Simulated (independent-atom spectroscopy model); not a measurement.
# Na₃ScF₆: microprobe k-ratios

Material: Na₃ScF₆, density 2.961 g/cm³ (from a DFT-relaxed cell). k-ratios are calculated against notional pure-element standards by Monte Carlo with 8000 tracks; absorption is included, secondary fluorescence is not, and H to Be give no line. Absorption of lines under 1 keV comes from tables that are poor there, so their k-ratios are uncertain by tens of per cent; lines near an edge of the matrix are ill-defined too.

Input settings:

```yaml
task: "epma"
elements: ["Na", "Sc", "F"]
counts: [3, 1, 6]
density: 2.961   # g/cm^3
beam_energy: 10.0   # keV
take_off_angle: 40   # deg
```

Beam 10 keV at normal incidence, take-off angle 40°.

```tsv
line	mass share (%)	k-ratio	k / mass fraction	escaping fraction	mean depth (nm)
Na Kα	30.3	0.202	0.67	0.61	330
Sc Kα	19.7	0.174	0.88	0.98	230
F Kα	50.0	0.363	0.73	0.61	340
```

Run: 0.42 s of CPU time on 1 thread of Intel(R) Xeon(R) Processor @ 2.60GHz (shared host), peak memory 0.87 GiB. The time includes the standards where they had not yet been cached.
